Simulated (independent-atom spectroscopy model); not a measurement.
## Microprobe k-ratios of TaGe₂

Material: TaGe₂, density 11.244 g/cm³ (from a DFT-relaxed cell). k-ratios are calculated against notional pure-element standards by Monte Carlo with 8000 tracks; absorption is included, secondary fluorescence is not, and H to Be give no line.

Input settings:

```yaml
task: "epma"
elements: ["Ta", "Ge"]
counts: [1, 2]
density: 11.244   # g/cm^3
beam_energy: 5.0   # keV
take_off_angle: 40   # deg
```

Beam 5 keV at normal incidence, take-off angle 40°.

```
 line  mass share (%)  k-ratio  k / mass fraction  escaping fraction  mean depth (nm)
Ta Mα            55.5    0.465               0.84               0.90               25
Ge Lα            44.5    0.496               1.11               0.91               27
```

Run: 0.18 s of CPU time on 1 thread of Intel(R) Xeon(R) Processor @ 2.60GHz (shared host), peak memory 0.87 GiB. The time includes the standards where they had not yet been cached.
